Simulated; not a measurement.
TiC (rock salt)

```yaml
crystal:
  lattice:
    - [0.00000, 2.14662, 2.14662]
    - [2.14662, 0.00000, 2.14662]
    - [2.14662, 2.14662, 0.00000]
  atoms:
    - { symbol: Ti, position: [0.00000, 0.00000, 0.00000] }
    - { symbol: C, position: [0.50000, 0.50000, 0.50000] }
```

Level of theory: PBEsol (plane waves to 420 eV, PAW, scalar-relativistic). Harmonic phonons by density-functional perturbation theory on a 20×20×20 k mesh, in cm⁻¹ and rounded to 5; i marks imaginary ones, q is in fractions of the reciprocal vectors of the cell shown, and the three acoustic modes at Γ are left out. The relaxation of TiC began in Pnma and ended in this group. TiC is run without spin polarisation. TiC was relaxed with its symmetry unable to fall.

Q: Is the structure dynamically stable at Γ, L = (0.5, 0.0, 0.0), X = (0.5, 0.5, 0.0)?

A: No imaginary mode at these points (lowest 270 cm⁻¹ at L = (0.5, 0.0, 0.0)); other wave vectors were not tested.

Q: Predict the phonon wavenumbers at Γ, L = (0.5, 0.0, 0.0), X = (0.5, 0.5, 0.0).

A: 
```json
[
 {"q": "Γ", "wavenumbers (cm⁻¹)": "540 (×3)"},
 {"q": "L = (0.5, 0.0, 0.0)", "wavenumbers (cm⁻¹)": "270 (×2), 460, 585 (×2), 730"},
 {"q": "X = (0.5, 0.5, 0.0)", "wavenumbers (cm⁻¹)": "295 (×2), 370, 540 (×2), 600"}
]
```
